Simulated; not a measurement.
A starting guess for Si3P4:

```yaml
crystal:
  lattice:
    - [-3.54367, 3.54367, 3.54367]
    - [3.54367, -3.54367, 3.54367]
    - [3.54367, 3.54367, -3.54367]
  atoms:
    - { symbol: Si, position: [0.25000, 0.62500, 0.37500] }
    - { symbol: Si, position: [0.75000, 0.87500, 0.12500] }
    - { symbol: Si, position: [0.37500, 0.25000, 0.62500] }
    - { symbol: Si, position: [0.12500, 0.75000, 0.87500] }
    - { symbol: Si, position: [0.62500, 0.37500, 0.25000] }
    - { symbol: Si, position: [0.87500, 0.12500, 0.75000] }
    - { symbol: P, position: [0.16600, 0.16600, 0.16600] }
    - { symbol: P, position: [0.50000, 0.00000, 0.33400] }
    - { symbol: P, position: [0.00000, 0.33400, 0.50000] }
    - { symbol: P, position: [0.33400, 0.50000, 0.00000] }
    - { symbol: P, position: [0.66600, 0.66600, 0.66600] }
    - { symbol: P, position: [0.50000, 0.00000, 0.83400] }
    - { symbol: P, position: [0.83400, 0.50000, 0.00000] }
    - { symbol: P, position: [0.00000, 0.83400, 0.50000] }
```

Problem. What pressure and largest force component does the unnamed program at the PBE level (PAW) find here?

Solution. 19.6 GPa and 0.39 eV/Å.

Problem. Cell and atoms are relaxed under the start's symmetry. What changes?

Solution. The volume grows by 48.2 % and the energy changes by -475 meV/atom; space group I-43d. Structure at the end of this first relaxation, on a coarse k-mesh:
```yaml
crystal:
  lattice:
    - [-4.04005, 4.04005, 4.04005]
    - [4.04005, -4.04005, 4.04005]
    - [4.04005, 4.04005, -4.04005]
  atoms:
    - { symbol: Si, position: [0.25000, 0.62500, 0.37500] }
    - { symbol: Si, position: [0.75000, 0.87500, 0.12500] }
    - { symbol: Si, position: [0.37500, 0.25000, 0.62500] }
    - { symbol: Si, position: [0.12500, 0.75000, 0.87500] }
    - { symbol: Si, position: [0.62500, 0.37500, 0.25000] }
    - { symbol: Si, position: [0.87500, 0.12500, 0.75000] }
    - { symbol: P, position: [0.01052, 0.01052, 0.01052] }
    - { symbol: P, position: [0.50000, 0.00000, 0.48948] }
    - { symbol: P, position: [0.00000, 0.48948, 0.50000] }
    - { symbol: P, position: [0.48948, 0.50000, 0.00000] }
    - { symbol: P, position: [0.51052, 0.51052, 0.51052] }
    - { symbol: P, position: [0.50000, 0.00000, 0.98948] }
    - { symbol: P, position: [0.98948, 0.50000, 0.00000] }
    - { symbol: P, position: [0.00000, 0.98948, 0.50000] }
```

The cell is a constructed one: a structure type filled with these elements; neither database checked (COD, Materials Project) lists it. Whether it is the stable phase at ambient conditions was not checked. The PBE relaxation kept the symmetry of its start; its stability against distortions is not shown here.

Potentials: the later of the program's two PAW sets.
